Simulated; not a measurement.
Crystals of one structure type (zinc blende) and one family of elements, relaxed and computed with plane-wave PAW PBEsol.

| crystal | V (Å³/atom) | B₀ by P(V) fit (GPa) |
|---|---|---|
| AlN | 10.49 | 200 |
| GaN | 11.38 | ? |
| BAs | 13.55 | 140 |
| AlP | 20.46 | 86.8 |
| GaAs | 22.65 | 68.8 |
| InP | 25.39 | 66.8 |
| AlSb | 29.18 | 53.7 |

Fit a straight line to ln B₀ against ln V and predict the withheld value.

Least squares on the 6 shown rows: ln B₀ = -1.27 × ln V + (8.267), with a scatter of 4 %. For GaN this gives 177. The run itself gave 188, a miss somewhat larger than the typical scatter. GaAs, one of the fitted rows, lies at least as far from the line, so this miss doesn't mark GaN as a special case.

All cells were relaxed under the symmetry of their starts (and spin orders); stability against distortions was not tested throughout. Spin–orbit coupling is left out wherever it is not named.

Potentials: the later of the program's two PAW sets.
